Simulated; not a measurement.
Zr$_{3}$N$_{4}$:
```
Zr3N4
1.0
   -3.38812     3.38812     3.38812
    3.38812    -3.38812     3.38812
    3.38812     3.38812    -3.38812
N Zr
8 6
Direct
  0.12949   0.12949   0.12949
  0.87051   0.50000   0.00000
  0.50000   0.00000   0.37051
  0.00000   0.87051   0.50000
  0.37051   0.50000   0.00000
  0.62949   0.62949   0.62949
  0.00000   0.37051   0.50000
  0.50000   0.00000   0.87051
  0.25000   0.62500   0.37500
  0.37500   0.25000   0.62500
  0.75000   0.87500   0.12500
  0.12500   0.75000   0.87500
  0.62500   0.37500   0.25000
  0.87500   0.12500   0.75000
```

Relaxed with r²SCAN.

Question: Tabulate the valence density and the electron localisation function along the shortest Zr–Zr contact (3.17 Å), r²SCAN (plane waves, PAW).

Answer: 

```csv
distance from Zr (Å),density (e/Å³),ELF
0.32,4.00,0.47
0.48,3.89,0.75
0.63,2.77,0.80
0.79,1.49,0.70
0.95,0.67,0.38
1.11,0.31,0.12
1.27,0.20,0.07
1.43,0.16,0.08
1.58,0.15,0.10
1.74,0.16,0.09
1.90,0.20,0.07
2.06,0.32,0.13
2.22,0.68,0.39
2.38,1.50,0.71
2.54,2.79,0.81
2.69,3.93,0.76
2.85,4.02,0.49
```

The density is the valence pseudo-density with augmentation charge, so density and ELF within about 1 Å of a nucleus are not all-electron values.

Space group I-43d. The cell was relaxed with r²SCAN under the symmetry of its start; of distortions, only those at the zone centre were tested. The run is not spin-polarised.

Potentials: the later of the program's two PAW sets.
